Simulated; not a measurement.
InCl (Cmcm), relaxed with r²SCAN+D4 (plane waves, PAW): a = 4.2407 Å, b = 12.5431 Å, c = 4.5482 Å, α = β = γ = 90.00°.

```
Quantity                         Value
-------------------------------  -----
gap (eV)                          1.55
ΔH_f (eV/atom)                   -0.92
electron conductivity mass (mₑ)   0.41
```

### Question
The same phase is relaxed and computed with PBE in the same code. What are the cell and these values now?

### Answer
a = 4.4409 Å, b = 12.5991 Å, c = 4.4814 Å, α = 90.00°, β = 90.00°, γ = 90.00°.

- gap (eV) = 1.41
- ΔH_f (eV/atom) = -0.84
- electron conductivity mass (mₑ) = 0.30

Standing as an ambient phase not checked: InCl, Cmcm (In on 4c, Cl on 4c). Weakly bound layers, chains or molecules computed without a dispersion correction, so cells and soft constants are ill determined: InCl, Cmcm (In on 4c, Cl on 4c) with PBE. All cells were relaxed under the symmetry of their starts (and spin orders); stability against distortions was not tested throughout. Scalar-relativistic: spin–orbit coupling is off unless named, which matters more the heavier the elements.

Potentials: the later of the program's two PAW sets.

The program is a plane-wave DFT code.

Formation energies count from the lowest solids of the elements computed at the same level, not from gases.
